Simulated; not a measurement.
input.yaml:

```yaml
crystal:
  lattice:
    - [4.2954818072, -0.0128461684, 0.0079486496]
    - [-0.0128461684, 4.2831712011, -0.0015736495]
    - [0.0079452525, -0.001572977, 4.2257344848]
  atoms:
    - { symbol: Ra, position: [0.0048989394, 0.0050569892, -0.012370064] }
    - { symbol: Al, position: [0.4951010606, 0.4949430108, 0.512370064] }
basis:
  ecutwfc: 600
  ecutrho_ratio: 5
kpoints:
  mp_grid: { grid: [8, 8, 8] }
hamiltonian:
  xc: r2scan
scf:
  occupations: { method: gaussian, width: 0.05 }
output:
  forces: true
  stress: true
  eigenvalues: true
```

The structure was built from a prototype; whether the compound forms in it isn't claimed.

Predict the main results.

Pressure 0.2 GPa, gap on the mesh zero (metallic), largest force component 0.213 eV/Å (r²SCAN, scalar-relativistic).

Output, machine lines left out:

```
Pseudopotentials: kind: paw
Pseudopotential: Ra, paw, valence charge 20, recommended cutoff 540 eV (normal), Ra.paw
Pseudopotential: Al, paw, valence charge 3, recommended cutoff 500 eV (meta_gga), Al.paw
Crystal: 2 atoms, lattice volume = 77.745 Å³
Basis set: ecut = 600 eV, 2559 PW (Γ), exchange–correlation on 160×160×160 points (64 copies of the dense FFT grid, shifted against one another)
Bands: 16, of which v1, the nominal top of the filled ones, is band 12 counted from 1 (11 counted from 0)
Symmetry: 1 space group operations
Space group: P1 (ITA 1), of the structure as read, at distance tolerance 4.3e-5 Å
k-points: 260 of 512 (time reversal used)
Initial density: superposition of atomic densities (chi_scale 0.1, normalization cell, long waves kept (reshape's long-wave potential 0.00 eV rms))
Initial wavefunctions: pseudopotential atomic-orbital guess
Functional: x = r2scan, c = r2scan; τ floored in thin density (d = 2e-4 eV/Å³)
iter 1 solved again at ethr=5.55e-4 eV; its pass at ethr=3.10e-3 eV (dr2=1.28e-1 eV) is discarded
```

```
SCF iter   1: F=—  HF=-15907.509698 eV  |F-HF|=—  |Δ(HF+E_count)|=         —  Δρ=1.22e-2  dr2=1.28e-1  dr2_τ=2.36e-3  ethr=5.55e-4  ⟨swp⟩=1.1  Hψ=33220  notcnv=0
SCF iter   2: F=—  HF=-15907.637517 eV  |F-HF|=—  |Δ(HF+E_count)|=   1.28e-1  Δρ=8.08e-3  dr2=6.35e-2  dr2_τ=6.94e-4  ethr=5.55e-4  ⟨swp⟩=3.2  Hψ=7405  notcnv=0
SCF iter   3: F=—  HF=-15907.648581 eV  |F-HF|=—  |Δ(HF+E_count)|=   1.11e-2  Δρ=1.61e-3  dr2=3.23e-3  dr2_τ=8.90e-5  ethr=2.76e-4  ⟨swp⟩=3.2  Hψ=7788  notcnv=0  defer=3
SCF iter   4: F=—  HF=-15907.651147 eV  |F-HF|=—  |Δ(HF+E_count)|=   2.57e-3  Δρ=4.81e-4  dr2=2.84e-4  dr2_τ=3.25e-6  ethr=1.40e-5  ⟨swp⟩=2.1  Hψ=6878  notcnv=0  defer=17
SCF iter   5: F=—  HF=-15907.651236 eV  |F-HF|=—  |Δ(HF+E_count)|=   8.91e-5  Δρ=9.77e-5  dr2=1.36e-5  dr2_τ=1.92e-7  ethr=1.23e-6  ⟨swp⟩=2.0  Hψ=5460  notcnv=0  defer=17
SCF iter   6: F=—  HF=-15907.651242 eV  |F-HF|=—  |Δ(HF+E_count)|=   6.10e-6  Δρ=2.40e-5  dr2=6.77e-7  dr2_τ=6.08e-9  ethr=5.93e-8  ⟨swp⟩=2.1  Hψ=5002  notcnv=0  defer=17
SCF iter   7: F=-15907.651243 eV  HF=-15907.651243 eV  |F-HF|=2.97e-8  |Δ(HF+E_count)|=   4.28e-7  Δρ=5.43e-6  dr2=3.13e-8  dr2_τ=2.71e-10  ethr=4.35e-10  ⟨swp⟩=8.4  Hψ=24473  notcnv=0
```

```
SCF 1 converged in 7 iterations: F = -15907.651243 eV  dr2 = 3.13e-8
SCF converged after 7 iterations
Free energy (F): -15907.651243 eV
E sigma→0 (E₀):  -15907.650296 eV
Entropy (-TS):   -0.001893 eV (-0.946 meV/atom)
Fermi energy:    8.034237 eV
--- Forces (eV/Å), atoms counted from 1 ---
  atom   1  Ra    -0.09114777    -0.09039696     0.21265313
  atom   2  Al     0.09117534     0.09042704    -0.21272918
--- Stress (GPa, compression-positive) ---
        0.092924       0.165431      -0.144831
        0.165431       0.151291      -0.041467
       -0.144831      -0.041467       0.395691
  P = ⅓ Tr σ = 0.2133 GPa (2.133 kbar)
```

It took roughly 50 core-seconds on a shared host.

No spin–orbit coupling, a notable omission for heavy elements.
